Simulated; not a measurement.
Ga₂O₃:
```cif
data_Ga6O9
_chemical_formula_sum 'Ga6 O9'
_space_group_name_H-M_alt 'R-3m :H'
_space_group_IT_number 166
_space_group_name_Hall '-R 3 2"'
_cell_length_a 2.97897
_cell_length_b 2.97897
_cell_length_c 20.71180
_cell_angle_alpha 90.000
_cell_angle_beta 90.000
_cell_angle_gamma 120.000
loop_
_atom_site_label
_atom_site_type_symbol
_atom_site_symmetry_multiplicity
_atom_site_Wyckoff_symbol
_atom_site_fract_x
_atom_site_fract_y
_atom_site_fract_z
_atom_site_occupancy
Ga1 Ga 6 c 0.00000 0.00000 0.40062 1
O1 O 3 a 0.00000 0.00000 0.00000 1
O2 O 6 c 0.00000 0.00000 0.23122 1
```
(The calculation used a cell of 5 atoms; values per cell refer to that cell.)

This is the r²SCAN+D4-relaxed structure.

All from the unnamed program at the r²SCAN+D4 level (PAW), unless another level is named. Predict the Bader charges.

Ga +1.97, O -1.39 to -1.28 e.

A made-up cell: these elements were put on the sites of a structure type; neither database checked (COD, Materials Project) lists it. It is not the phase usual at ambient conditions (space group No. 12, 167). Symmetry was held in the r²SCAN+D4 relaxation. At this level the phase is mechanically unstable.

Potentials: the earlier of the program's two PAW sets. The files were generated under PBE; for other functionals the program regenerates the frozen cores, and for LDA and PBEsol the local potential too.
